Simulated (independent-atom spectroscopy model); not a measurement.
Ni₅Ge₃: microprobe k-ratios

Material: Ni₅Ge₃, density 8.556 g/cm³ (from a DFT-relaxed cell). k-ratios are calculated against notional pure-element standards by Monte Carlo with 8000 tracks; absorption is included, secondary fluorescence is not, and H to Be give no line.

Beam 15 keV at normal incidence, take-off angle 40°.

| line | mass share (%) | k-ratio | k / mass fraction | escaping fraction | mean depth (nm) |
| --- | --- | --- | --- | --- | --- |
| Ni Kα | 57.4 | 0.599 | 1.04 | 0.99 | 130 |
| Ge Lα | 42.6 | 0.206 | 0.48 | 0.36 | 210 |

Run: 0.45 s of CPU time on 1 thread of Intel(R) Xeon(R) Processor @ 2.60GHz (shared host), peak memory 0.87 GiB. The time includes the standards where they had not yet been cached.
